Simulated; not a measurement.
A run. Input:

Input:
```yaml
crystal:
  lattice:
    - [-1.6593948135, 1.6593948135, 1.6593948135]
    - [1.6593948135, -1.6593948135, 1.6593948135]
    - [1.6593948135, 1.6593948135, -1.6593948135]
  atoms:
    - { symbol: Ta, position: [0.0, 0.0, 0.0] }
kpoints:
  mp_grid: { grid: [17, 17, 17] }
basis: { xc_grid: 2 }
hamiltonian:
  xc: pbe
  pseudopotentials: { kind: paw }
scf:
  occupations: { method: gaussian, width: 0.1 }
relax:
  f_tol: 0.002
  max_steps: 60
  cell: { stress_tol: 0.015 }
output: { eigenvalues: true }
```

Output (shortened):

```
Pseudopotential: Ta, paw, valence charge 13
Functional definition: PBE
Crystal: 1 atoms, lattice volume = 18.277 Å³
Basis set: ecut = 420 eV, 369 PW (Γ), exchange–correlation on 40×40×40 points (8 copies of the dense FFT grid, shifted against one another)
Bands: 11, of which v1, the nominal top of the filled ones, is band 7 counted from 1 (6 counted from 0)
Symmetry: 48 space group operations
Space group: Im-3m (ITA 229), of the structure as read, at distance tolerance 2.6e-5 Å
k-points: 165 of 4913
SCF iter   1: F=—  HF=-9932.254736 eV  |F-HF|=—  |Δ(HF+E_count)|=         —  Δρ=2.08e-3  dr2=2.14e-4  ethr=1.77e-3  ⟨swp⟩=5.1  Hψ=10165  notcnv=0
preconditioner: auto → none
SCF iter   2: F=—  HF=-9932.254635 eV  |F-HF|=—  |Δ(HF+E_count)|=   1.01e-4  Δρ=1.01e-3  dr2=5.49e-5  ethr=1.65e-6  ⟨swp⟩=2.1  Hψ=3967  notcnv=0
SCF iter   3: F=—  HF=-9932.254708 eV  |F-HF|=—  |Δ(HF+E_count)|=   7.31e-5  Δρ=1.56e-4  dr2=1.20e-6  ethr=4.23e-7  ⟨swp⟩=2.1  Hψ=2187  notcnv=0
SCF iter   4: F=—  HF=-9932.254708 eV  |F-HF|=—  |Δ(HF+E_count)|=   1.24e-7  Δρ=5.18e-5  dr2=1.39e-7  ethr=9.20e-9  ⟨swp⟩=2.8  Hψ=2627  notcnv=0
iter 5 did not close the SCF: its close was put off for the readings that it lacked (scf_convergence_deferred on its scf_iter line)
SCF iter   5: F=-9932.254708 eV  HF=-9932.254708 eV  |F-HF|=6.34e-9  |Δ(HF+E_count)|=   4.65e-8  Δρ=1.62e-5  dr2=1.32e-8  ethr=1.07e-9  ⟨swp⟩=1.0  Hψ=1767  notcnv=0
SCF iter   6: F=-9932.254708 eV  HF=-9932.254708 eV  |F-HF|=7.28e-12  |Δ(HF+E_count)|=   4.84e-9  Δρ=5.26e-7  dr2=1.75e-11  ethr=1.02e-10  ⟨swp⟩=2.9  Hψ=6265  notcnv=0
SCF 1 converged in 6 iterations: F = -9932.254708 eV  dr2 = 1.75e-11
relax step   1: F+E_penalty+E_count = -9932.25470784 eV  Δ(F+E_penalty+E_count) = +0.000e0 eV  max|allowed force component| = 0.000e0 eV/Å  Δτ_max = 0.0000 Å  P = +0.032 GPa  Ω = 18.277 Å³  (6 SCF iters, dr2 threshold 1.00e-7 eV, accepted)
Crystal: 1 atoms, lattice volume = 18.289 Å³
iter 1 solved again at ethr=6.85e-10 eV; its pass at ethr=3.10e-3 eV (dr2=8.90e-8 eV) is discarded
SCF iter   1: F=—  HF=-9932.254699 eV  |F-HF|=—  |Δ(HF+E_count)|=         —  Δρ=1.72e-5  dr2=3.61e-8  ethr=6.85e-10  ⟨swp⟩=2.9  Hψ=12493  notcnv=0
preconditioner: auto → none
SCF iter   2: F=—  HF=-9932.254702 eV  |F-HF|=—  |Δ(HF+E_count)|=   2.91e-6  Δρ=6.59e-6  dr2=2.51e-9  ethr=1.94e-11  ⟨swp⟩=3.0  Hψ=6828  notcnv=0
SCF iter   3: F=-9932.254702 eV  HF=-9932.254702 eV  |F-HF|=4.04e-10  |Δ(HF+E_count)|=   6.37e-9  Δρ=1.48e-6  dr2=9.09e-11  ethr=1.93e-11  ⟨swp⟩=4.0  Hψ=5024  notcnv=0
SCF 2 converged in 3 iterations: F = -9932.254702 eV  dr2 = 9.09e-11
relax step   2: F+E_penalty+E_count = -9932.25470176 eV  Δ(F+E_penalty+E_count) = +6.078e-6 eV  max|allowed force component| = 0.000e0 eV/Å  Δτ_max = 0.0000 Å  P = -0.091 GPa  Ω = 18.289 Å³  energy of the carried Pulay correction = -3.947e-6 eV  (3 SCF iters, …
Crystal: 1 atoms, lattice volume = 18.280 Å³
iter 1 solved again at ethr=3.71e-10 eV; its pass at ethr=3.10e-3 eV (dr2=4.82e-8 eV) is discarded
SCF iter   1: F=—  HF=-9932.254704 eV  |F-HF|=—  |Δ(HF+E_count)|=         —  Δρ=1.19e-5  dr2=1.91e-8  ethr=3.71e-10  ⟨swp⟩=2.9  Hψ=12498  notcnv=0
preconditioner: auto → none
SCF iter   2: F=—  HF=-9932.254707 eV  |F-HF|=—  |Δ(HF+E_count)|=   2.92e-6  Δρ=4.26e-6  dr2=1.14e-9  ethr=1.47e-10  ⟨swp⟩=2.6  Hψ=2570  notcnv=0
SCF iter   3: F=—  HF=-9932.254707 eV  |F-HF|=—  |Δ(HF+E_count)|=   2.37e-9  Δρ=1.04e-6  dr2=4.30e-11  ethr=8.76e-12  ⟨swp⟩=2.0  Hψ=2202  notcnv=0
SCF iter   4: F=-9932.254707 eV  HF=-9932.254707 eV  |F-HF|=7.28e-12  |Δ(HF+E_count)|=  1.93e-10  Δρ=3.04e-8  dr2=1.14e-13  ethr=1.00e-12  ⟨swp⟩=3.6  Hψ=7507  notcnv=0
SCF 3 converged in 4 iterations: F = -9932.254707 eV  dr2 = 1.14e-13
relax step   3: F+E_penalty+E_count = -9932.25470711 eV  Δ(F+E_penalty+E_count) = +7.249e-7 eV  max|allowed force component| = 0.000e0 eV/Å  Δτ_max = 0.0000 Å  P = +0.000 GPa  Ω = 18.280 Å³  energy of the carried Pulay correction = -1.020e-6 eV  (4 SCF iters, accepted)
Crystal: 1 atoms, lattice volume = 18.280 Å³
iter 1 solved again at ethr=5.23e-8 eV; its pass at ethr=3.10e-3 eV (dr2=6.80e-6 eV) is discarded
SCF iter   1: F=—  HF=-9932.254704 eV  |F-HF|=—  |Δ(HF+E_count)|=         —  Δρ=1.19e-7  dr2=1.28e-12  ethr=5.23e-8  ⟨swp⟩=3.2  Hψ=15234  notcnv=0
preconditioner: auto → none
SCF iter   2: F=—  HF=-9932.254707 eV  |F-HF|=—  |Δ(HF+E_count)|=   3.01e-6  Δρ=8.07e-8  dr2=8.59e-13  ethr=1.00e-12  ⟨swp⟩=3.8  Hψ=9605  notcnv=0
SCF iter   3: F=-9932.254707 eV  HF=-9932.254707 eV  |F-HF|=0.00e0  |Δ(HF+E_count)|=  1.82e-12  Δρ=5.23e-8  dr2=3.14e-13  ethr=1.00e-12  ⟨swp⟩=3.0  Hψ=6183  notcnv=0
SCF 4 converged in 3 iterations: F = -9932.254707 eV  dr2 = 3.14e-13
relax step   4: F+E_penalty+E_count = -9932.25470711 eV  Δ(F+E_penalty+E_count) = +3.638e-12 eV  max|allowed force component| = 0.000e0 eV/Å  Δτ_max = 0.0000 Å  P = +0.000 GPa  Ω = 18.280 Å³  stress off target by 6.07e-5 GPa  SCF on the basis re-selected at …
basis re-selected at this cell: Δ(F+E_penalty+E_count) = +3.638e-12 eV, ΔP = +0.000 GPa vs the last step
SCF converged after 3 iterations
Stability not checked: this state was not tested for a lower state beside it, because too few of the mixer's solves of this state at the end of the SCF gave a …
Free energy (F): -9932.254707 eV
Harris-Foulkes:  -9932.254707 eV  (|F-HF|=0.00e0)
Internal energy: -9932.247909 eV  (E = F + TS)
E sigma→0 (E₀):  -9932.251308 eV
Entropy (-TS):   -0.006798 eV (-6.798 meV/atom)
Fermi energy:    18.334592 eV
--- Per-component energies (eV) ---
  E_band       = -107.512525
  E_kinetic    = 365.611093
  E_local      = -555.918890  (includes V_loc(G=0)·N_el)
  E_nonlocal   = 14.740126
  E_hartree    = 192.444499
  E_xc         = -218.345282
  E_vxc        = -203.896909  (∫ρ·V_xc dr)
  E_paw        = -8396.597270  (= ΣΔE_a)
  E_vpaw       = -112.937087  (= ΣTr[D̂ρ^β])
  E_aug_tail   = 0.000133  (compensation charges beyond the density's cutoff)
  E_ewald      = -1334.182318
  E_smearing   = -0.006798  (= −TS)
  E_closure    = 0.000000  (closes the sum)
  Σ components = -9932.254707   (vs F -9932.254707, Δ=0.00e0)
  [band-id]    e_kinetic+e_local+e_nonlocal+2·e_hartree+e_vxc+e_vpaw+e_augmentation_tail = -107.512537   (vs E_band -107.512525, Δ=-1.17e-5)
--- Forces (eV/Å), atoms counted from 1 ---
  atom   1  Ta     0.00000000     0.00000000     0.00000000
  max |Σ_I F_I| component: 0.0 eV/Å
--- Stress (GPa, compression-positive) ---
        0.000061       0.000000       0.000000
        0.000000       0.000061       0.000000
        0.000000       0.000000       0.000061
  P = ⅓ Tr σ = 0.0001 GPa (0.001 kbar)
--- Band table (eV; the first three rows and the last of 165) ---
  k-point 0: bands = ["-48.7827", "-14.7508", "-14.7508", "-14.7508", "10.4867", "19.0642", "19.0642", "19.0642", "22.2867", "22.2867", "32.8905"]
  k-point 1: bands = ["-48.7790", "-14.7917", "-14.7635", "-14.7510", "10.6382", "18.9651", "19.0361", "19.2131", "22.1243", "22.2869", "33.0270"]
  k-point 2: bands = ["-48.7686", "-14.9078", "-14.7997", "-14.7515", "11.0755", "18.6949", "18.9138", "19.6546", "21.7991", "22.2969", "33.3626"]
  k-point 164: bands = ["-48.5945", "-15.5343", "-15.5271", "-15.5271", "14.6529", "14.6703", "24.5290", "24.5290", "24.9709", "26.5387", "27.4114"]
--- Relaxed structure (3 steps of the walk, 2 accepted, 1 SCFs on fresh bases) ---
  F+E_penalty+E_count = -9932.25470711 eV   max|allowed force component| = 0.000e0 eV/Å   (the final SCF, on the basis selected at the relaxed cell)
  cell:  # Å, volume = 18.2801 Å³
    - [-1.6594846823465033, 1.6594846823465033, 1.6594846823465033]
    - [1.6594846823465033, -1.6594846823465033, 1.6594846823465033]
    - [1.6594846823465033, 1.6594846823465033, -1.6594846823465033]
  atoms:
    - { symbol: Ta, position: [0.0, 0.0, 0.0] }
```

Cost: very roughly 13 core-seconds on shared cores.

Symmetry was held in the PBE relaxation. No spin polarisation was allowed. Scalar-relativistic: spin–orbit coupling is off unless named, which matters more the heavier the elements.

Potentials: the later of the program's two PAW sets.

The program is a plane-wave DFT code.
